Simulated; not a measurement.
Input file for the program:

Input:
```yaml
crystal:
  lattice:
    - [0.0, 1.9, 1.9]
    - [1.9, 0.0, 1.9]
    - [1.9, 1.9, 0.0]
  atoms:
    - { symbol: Rh, position: [0.0, 0.0, 0.0] }
kpoints:
  mp_grid: { grid: [15, 15, 15] }
basis: { xc_grid: 2 }
hamiltonian:
  xc: lda
  pseudopotentials: { paw: { folder: ./paw }, kind: paw }
scf:
  occupations: { method: gaussian, width: 0.1 }
relax:
  f_tol: 0.02
  max_steps: 150
  cell: {}
output: { eigenvalues: true }
```

Output (shortened):

```
Pseudopotential: Rh, paw, valence charge 17
Functional definition: SPW92
Crystal: 1 atoms, lattice volume = 13.718 Å³
Basis set: ecut = 420 eV, 283 PW (Γ), exchange–correlation on 36×36×36 points (8 copies of the dense FFT grid, shifted against one another)
Bands: 13, of which v1, the nominal top of the filled ones, is band 9 counted from 1 (8 counted from 0)
Symmetry: 48 space group operations
Space group: Fm-3m (ITA 225), of the structure as read, at distance tolerance 2.4e-5 Å
k-points: 120 of 3375
SCF iter   1: F=—  HF=-6279.309584 eV  |F-HF|=—  |Δ(HF+E_count)|=         —  Δρ=1.24e-1  dr2=1.94e0  ethr=3.10e-3  ⟨swp⟩=5.0  Hψ=8326  notcnv=0
preconditioner: auto → none
SCF iter   2: F=—  HF=-6278.741522 eV  |F-HF|=—  |Δ(HF+E_count)|=   5.68e-1  Δρ=4.92e-2  dr2=1.95e-1  ethr=3.10e-3  ⟨swp⟩=2.0  Hψ=3921  notcnv=0  defer=38
SCF iter   3: F=—  HF=-6278.677334 eV  |F-HF|=—  |Δ(HF+E_count)|=   6.42e-2  Δρ=1.54e-2  dr2=9.25e-3  ethr=1.15e-3  ⟨swp⟩=2.6  Hψ=3137  notcnv=0  defer=36
SCF iter   4: F=—  HF=-6278.674555 eV  |F-HF|=—  |Δ(HF+E_count)|=   2.78e-3  Δρ=8.80e-4  dr2=5.44e-5  ethr=5.44e-5  ⟨swp⟩=2.0  Hψ=2170  notcnv=0  defer=36
SCF iter   5: F=—  HF=-6278.674553 eV  |F-HF|=—  |Δ(HF+E_count)|=   1.42e-6  Δρ=5.24e-5  dr2=1.21e-7  ethr=3.20e-7  ⟨swp⟩=2.5  Hψ=2378  notcnv=0  defer=36
SCF iter   6: F=-6278.674553 eV  HF=-6278.674553 eV  |F-HF|=2.76e-9  |Δ(HF+E_count)|=   5.75e-8  Δρ=5.96e-6  dr2=4.40e-9  ethr=5.88e-10  ⟨swp⟩=6.1  Hψ=6976  notcnv=0
SCF 1 converged in 6 iterations: F = -6278.674553 eV  dr2 = 4.40e-9
relax step   1: F+E_penalty+E_count = -6278.67455339 eV  Δ(F+E_penalty+E_count) = +0.000e0 eV  max|allowed force component| = 0.000e0 eV/Å  Δτ_max = 0.0000 Å  P = -10.592 GPa  Ω = 13.718 Å³  (6 SCF iters, dr2 threshold 1.00e-7 eV, accepted)
Crystal: 1 atoms, lattice volume = 12.797 Å³
Basis set: ecut = 420 eV, 259 PW (Γ), exchange–correlation on 36×36×36 points (8 copies of the dense FFT grid, shifted against one another)
iter 1 solved again at ethr=1.82e-5 eV; its pass at ethr=3.10e-3 eV (dr2=3.09e-3 eV) is discarded
SCF iter   1: F=—  HF=-6278.677574 eV  |F-HF|=—  |Δ(HF+E_count)|=         —  Δρ=6.42e-3  dr2=3.08e-3  ethr=1.82e-5  ⟨swp⟩=1.0  Hψ=10653  notcnv=0
preconditioner: auto → none
SCF iter   2: F=—  HF=-6278.677103 eV  |F-HF|=—  |Δ(HF+E_count)|=   4.72e-4  Δρ=3.45e-3  dr2=5.22e-4  ethr=1.81e-5  ⟨swp⟩=2.1  Hψ=2079  notcnv=0
SCF iter   3: F=—  HF=-6278.677115 eV  |F-HF|=—  |Δ(HF+E_count)|=   1.18e-5  Δρ=1.21e-3  dr2=6.52e-5  ethr=3.07e-6  ⟨swp⟩=2.6  Hψ=2591  notcnv=0
SCF iter   4: F=—  HF=-6278.677131 eV  |F-HF|=—  |Δ(HF+E_count)|=   1.66e-5  Δρ=5.83e-5  dr2=2.88e-7  ethr=3.84e-7  ⟨swp⟩=1.8  Hψ=1971  notcnv=0
SCF iter   5: F=-6278.677131 eV  HF=-6278.677131 eV  |F-HF|=5.75e-10  |Δ(HF+E_count)|=   5.80e-8  Δρ=5.80e-6  dr2=8.95e-10  ethr=5.88e-10  ⟨swp⟩=5.0  Hψ=6654  notcnv=0
SCF 2 converged in 5 iterations: F = -6278.677131 eV  dr2 = 8.95e-10
relax step   2: F+E_penalty+E_count = -6278.67713124 eV  Δ(F+E_penalty+E_count) = -2.578e-3 eV  max|allowed force component| = 0.000e0 eV/Å  Δτ_max = 0.0000 Å  P = +11.422 GPa  Ω = 12.797 Å³  energy of the carried Pulay correction = +5.248e-4 eV  (5 SCF …
Crystal: 1 atoms, lattice volume = 13.259 Å³
iter 1 solved again at ethr=3.65e-6 eV; its pass at ethr=3.10e-3 eV (dr2=6.21e-4 eV) is discarded
SCF iter   1: F=—  HF=-6278.691681 eV  |F-HF|=—  |Δ(HF+E_count)|=         —  Δρ=3.21e-3  dr2=7.56e-4  ethr=3.65e-6  ⟨swp⟩=1.0  Hψ=10467  notcnv=0
preconditioner: auto → none
SCF iter   2: F=—  HF=-6278.691591 eV  |F-HF|=—  |Δ(HF+E_count)|=   8.98e-5  Δρ=1.76e-3  dr2=1.42e-4  ethr=3.65e-6  ⟨swp⟩=2.0  Hψ=2062  notcnv=0
SCF iter   3: F=—  HF=-6278.691594 eV  |F-HF|=—  |Δ(HF+E_count)|=   2.38e-6  Δρ=5.92e-4  dr2=1.81e-5  ethr=8.38e-7  ⟨swp⟩=2.6  Hψ=2589  notcnv=0
SCF iter   4: F=—  HF=-6278.691598 eV  |F-HF|=—  |Δ(HF+E_count)|=   4.70e-6  Δρ=3.20e-5  dr2=8.26e-8  ethr=5.88e-10  ⟨swp⟩=3.5  Hψ=6580  notcnv=0
SCF iter   5: F=-6278.691598 eV  HF=-6278.691598 eV  |F-HF|=1.00e-11  |Δ(HF+E_count)|=   6.04e-9  Δρ=6.81e-7  dr2=3.24e-11  ethr=4.86e-10  ⟨swp⟩=2.0  Hψ=4689  notcnv=0
SCF 3 converged in 5 iterations: F = -6278.691598 eV  dr2 = 3.24e-11
relax step   3: F+E_penalty+E_count = -6278.69159825 eV  Δ(F+E_penalty+E_count) = -1.447e-2 eV  max|allowed force component| = 0.000e0 eV/Å  Δτ_max = 0.0000 Å  P = -0.774 GPa  Ω = 13.259 Å³  energy of the carried Pulay correction = +2.571e-4 eV  (5 SCF iters, …
Crystal: 1 atoms, lattice volume = 13.228 Å³
iter 1 solved again at ethr=1.81e-8 eV; its pass at ethr=3.10e-3 eV (dr2=3.07e-6 eV) is discarded
SCF iter   1: F=—  HF=-6278.691694 eV  |F-HF|=—  |Δ(HF+E_count)|=         —  Δρ=2.12e-4  dr2=3.54e-6  ethr=1.81e-8  ⟨swp⟩=2.0  Hψ=10014  notcnv=0
preconditioner: auto → none
SCF iter   2: F=—  HF=-6278.691694 eV  |F-HF|=—  |Δ(HF+E_count)|=   5.43e-7  Δρ=1.16e-4  dr2=6.34e-7  ethr=1.81e-8  ⟨swp⟩=2.0  Hψ=2088  notcnv=0
SCF iter   3: F=-6278.691694 eV  HF=-6278.691694 eV  |F-HF|=2.21e-9  |Δ(HF+E_count)|=   2.14e-9  Δρ=3.89e-5  dr2=8.13e-8  ethr=5.88e-10  ⟨swp⟩=2.1  Hψ=5676  notcnv=0
SCF 4 converged in 3 iterations: F = -6278.691694 eV  dr2 = 8.13e-8
relax step   4: F+E_penalty+E_count = -6278.69169371 eV  Δ(F+E_penalty+E_count) = -9.546e-5 eV  max|allowed force component| = 0.000e0 eV/Å  Δτ_max = 0.0000 Å  P = -0.049 GPa  Ω = 13.228 Å³  energy of the carried Pulay correction = +2.744e-4 eV  (3 SCF iters, …
Crystal: 1 atoms, lattice volume = 13.228 Å³
iter 1 solved again at ethr=9.31e-9 eV; its pass at ethr=3.10e-3 eV (dr2=1.58e-6 eV) is discarded
SCF iter   1: F=—  HF=-6278.691424 eV  |F-HF|=—  |Δ(HF+E_count)|=         —  Δρ=8.34e-5  dr2=1.33e-7  ethr=9.31e-9  ⟨swp⟩=3.0  Hψ=12834  notcnv=0
preconditioner: auto → none
SCF iter   2: F=—  HF=-6278.691424 eV  |F-HF|=—  |Δ(HF+E_count)|=   4.48e-8  Δρ=4.16e-5  dr2=3.23e-8  ethr=7.84e-10  ⟨swp⟩=1.0  Hψ=1560  notcnv=0
SCF iter   3: F=—  HF=-6278.691424 eV  |F-HF|=—  |Δ(HF+E_count)|=   2.15e-8  Δρ=1.06e-5  dr2=1.29e-8  ethr=1.90e-10  ⟨swp⟩=2.2  Hψ=2378  notcnv=0
SCF iter   4: F=—  HF=-6278.691424 eV  |F-HF|=—  |Δ(HF+E_count)|=   4.47e-9  Δρ=4.72e-7  dr2=1.21e-11  ethr=7.59e-11  ⟨swp⟩=2.2  Hψ=2198  notcnv=0
SCF iter   5: F=-6278.691424 eV  HF=-6278.691424 eV  |F-HF|=3.64e-12  |Δ(HF+E_count)|=  2.73e-12  Δρ=1.12e-7  dr2=1.29e-12  ethr=1.00e-12  ⟨swp⟩=4.4  Hψ=5233  notcnv=0
SCF 5 converged in 5 iterations: F = -6278.691424 eV  dr2 = 1.29e-12
relax step   5: F+E_penalty+E_count = -6278.69142436 eV  Δ(F+E_penalty+E_count) = +2.694e-4 eV  max|allowed force component| = 0.000e0 eV/Å  Δτ_max = 0.0000 Å  P = -0.059 GPa  Ω = 13.228 Å³  stress off target by 5.85e-2 GPa  SCF on the basis re-selected at …
basis re-selected at this cell: Δ(F+E_penalty+E_count) = +2.694e-4 eV, ΔP = -0.010 GPa vs the last step
Crystal: 1 atoms, lattice volume = 13.226 Å³
iter 1 solved again at ethr=1.13e-10 eV; its pass at ethr=3.10e-3 eV (dr2=1.92e-8 eV) is discarded
SCF iter   1: F=—  HF=-6278.691426 eV  |F-HF|=—  |Δ(HF+E_count)|=         —  Δρ=1.70e-5  dr2=2.24e-8  ethr=1.13e-10  ⟨swp⟩=2.0  Hψ=10007  notcnv=0
preconditioner: auto → none
SCF iter   2: F=-6278.691426 eV  HF=-6278.691426 eV  |F-HF|=5.98e-10  |Δ(HF+E_count)|=   3.36e-9  Δρ=9.29e-6  dr2=4.02e-9  ethr=5.04e-11  ⟨swp⟩=2.2  Hψ=5180  notcnv=0
SCF 6 converged in 2 iterations: F = -6278.691426 eV  dr2 = 4.02e-9
relax step   6: F+E_penalty+E_count = -6278.69142624 eV  Δ(F+E_penalty+E_count) = -1.880e-6 eV  max|allowed force component| = 0.000e0 eV/Å  Δτ_max = 0.0000 Å  P = +0.000 GPa  Ω = 13.226 Å³  energy of the carried Pulay correction = +1.436e-6 eV  (2 SCF iters, …
Crystal: 1 atoms, lattice volume = 13.226 Å³
iter 1 solved again at ethr=1.15e-8 eV; its pass at ethr=3.10e-3 eV (dr2=1.96e-6 eV) is discarded
SCF iter   1: F=—  HF=-6278.691426 eV  |F-HF|=—  |Δ(HF+E_count)|=         —  Δρ=9.30e-6  dr2=4.04e-9  ethr=1.15e-8  ⟨swp⟩=2.8  Hψ=12656  notcnv=0
preconditioner: auto → none
SCF iter   2: F=—  HF=-6278.691426 eV  |F-HF|=—  |Δ(HF+E_count)|=  5.81e-10  Δρ=3.38e-6  dr2=5.43e-10  ethr=2.37e-11  ⟨swp⟩=2.1  Hψ=2470  notcnv=0
SCF iter   3: F=—  HF=-6278.691426 eV  |F-HF|=—  |Δ(HF+E_count)|=  1.59e-10  Δρ=1.69e-6  dr2=1.96e-10  ethr=3.19e-12  ⟨swp⟩=2.1  Hψ=2055  notcnv=0
SCF iter   4: F=-6278.691426 eV  HF=-6278.691426 eV  |F-HF|=9.09e-13  |Δ(HF+E_count)|=  2.00e-11  Δρ=8.63e-8  dr2=4.58e-13  ethr=1.00e-12  ⟨swp⟩=3.0  Hψ=6733  notcnv=0
SCF 7 converged in 4 iterations: F = -6278.691426 eV  dr2 = 4.58e-13
relax step   7: F+E_penalty+E_count = -6278.69142624 eV  Δ(F+E_penalty+E_count) = -7.421e-10 eV  max|allowed force component| = 0.000e0 eV/Å  Δτ_max = 0.0000 Å  P = +0.000 GPa  Ω = 13.226 Å³  stress off target by 1.98e-5 GPa  SCF on the basis re-selected at …
basis re-selected at this cell: Δ(F+E_penalty+E_count) = -7.421e-10 eV, ΔP =  0.000 GPa vs the last step
SCF converged after 4 iterations
Stability not checked: this state was not tested for a lower state beside it, because too few of the mixer's solves of this state at the end of the SCF gave a …
Free energy (F): -6278.691426 eV
Harris-Foulkes:  -6278.691426 eV  (|F-HF|=9.09e-13)
Internal energy: -6278.684912 eV  (E = F + TS)
E sigma→0 (E₀):  -6278.688169 eV
Entropy (-TS):   -0.006514 eV (-6.514 meV/atom)
Fermi energy:    23.245279 eV
--- Per-component energies (eV) ---
  E_band       = -73.082953
  E_kinetic    = 538.994022
  E_local      = -1428.653419  (includes V_loc(G=0)·N_el)
  E_nonlocal   = 303.924008
  E_hartree    = 529.422712
  E_xc         = -201.399877
  E_vxc        = -253.809261  (∫ρ·V_xc dr)
  E_paw        = -3480.325845  (= ΣΔE_a)
  E_vpaw       = -292.383659  (= ΣTr[D̂ρ^β])
  E_aug_tail   = -0.000046  (compensation charges beyond the density's cutoff)
  E_ewald      = -2541.268948
  E_core_change = 0.622482  (= ΣΔE_core)
  E_smearing   = -0.006514  (= −TS)
  E_closure    =  0.000000  (closes the sum)
  Σ components = -6278.691426   (vs F -6278.691426, Δ=0.00e0)
  [band-id]    e_kinetic+e_local+e_nonlocal+2·e_hartree+e_vxc+e_vpaw+e_augmentation_tail = -73.082933   (vs E_band -73.082953, Δ=2.07e-5)
--- Forces (eV/Å), atoms counted from 1 ---
  atom   1  Rh     0.00000000     0.00000000     0.00000000
  max |Σ_I F_I| component: 0.0 eV/Å
--- Stress (GPa, compression-positive) ---
        0.000020       0.000000       0.000000
        0.000000       0.000020       0.000000
        0.000000       0.000000       0.000020
  P = ⅓ Tr σ = 0.0000 GPa (0.000 kbar)
--- Band table (eV; the first three rows and the last of 120) ---
  k-point 0: bands = ["-55.6447", "-23.1089", "-23.1089", "-23.1089", "14.8929", "19.9173", "19.9173", "19.9173", "22.1744", "22.1744", "38.9727", "44.4467", "44.4467"]
  k-point 1: bands = ["-55.6389", "-23.1467", "-23.1140", "-23.1140", "15.0780", "19.8338", "19.9915", "19.9915", "22.1324", "22.1324", "39.2471", "43.5594", "44.7218"]
  k-point 2: bands = ["-55.6226", "-23.2530", "-23.1283", "-23.1283", "15.5950", "19.6459", "20.1713", "20.1713", "22.0595", "22.0595", "39.9490", "41.8116", "45.5135"]
  k-point 119: bands = ["-55.4663", "-23.6858", "-23.6474", "-23.4173", "17.8896", "18.8718", "19.4656", "21.9587", "24.2007", "32.7469", "32.7875", "35.0976", "36.6758"]
--- Relaxed structure (5 steps of the walk, 5 accepted, 2 SCFs on fresh bases) ---
  F+E_penalty+E_count = -6278.69142624 eV   max|allowed force component| = 0.000e0 eV/Å   (the final SCF, on the basis selected at the relaxed cell)
  cell:  # Å, volume = 13.2259 Å³
    - [0.0, 1.8770044265162815, 1.8770044265162815]
    - [1.8770044265162815, 0.0, 1.8770044265162815]
    - [1.8770044265162815, 1.8770044265162815, 0.0]
  atoms:
    - { symbol: Rh, position: [0.0, 0.0, 0.0] }
```

Cost: around 17 core-seconds (rough) on shared cores.

The cell was relaxed with LDA under the symmetry of its start. No spin polarisation was allowed. Spin–orbit coupling is left out wherever it is not named.

Potentials: the earlier of the program's two PAW sets. The files were generated under PBE; for other functionals the program regenerates the frozen cores, and for LDA and PBEsol the local potential too.

The program is a plane-wave DFT code.
